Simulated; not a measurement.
Pd:
```
CELL_PARAMETERS angstrom
      0.00000     1.93741     1.93741
      1.93741     0.00000     1.93741
      1.93741     1.93741     0.00000
ATOMIC_POSITIONS crystal
  Pd 0.00000 0.00000 0.00000
```

Relaxed with PBEsol. Special points in fractions of this cell's reciprocal vectors: Γ (0.000, 0.000, 0.000); X (0.500, 0.000, 0.500); U (0.625, 0.250, 0.625); K (0.375, 0.375, 0.750); L (0.500, 0.500, 0.500); W (0.500, 0.250, 0.750).

Q: List the band energies nearest the Fermi level at these points for PBEsol (plane waves, PAW).

A: In eV from the Fermi level; about four levels below and three above (degenerate sets whole), none deeper than 8.9 eV; … stands for higher levels left out; points with the same levels are listed once.

```csv
k,below,above
Γ,-2.93 -2.93 -2.93 -1.26 -1.26,…
X,-5.56 -5.26 -0.04,0.30 0.30 …
U,-4.29 -2.05 -0.98 -0.17,…
L,-2.97 -2.97 -0.02 -0.02,…
W,-4.46 -3.50 -3.50 -1.36,0.30 …
```

Space group Fm-3m (fcc (Cu type)). Symmetry was held in the PBEsol relaxation. The workflow began spin-polarised and lost its moments. The bands are those of the non-magnetic state. Spin–orbit coupling is left out wherever it is not named.

Potentials: the earlier of the program's two PAW sets. The files were generated under PBE; for other functionals the program regenerates the frozen cores, and for LDA and PBEsol the local potential too.
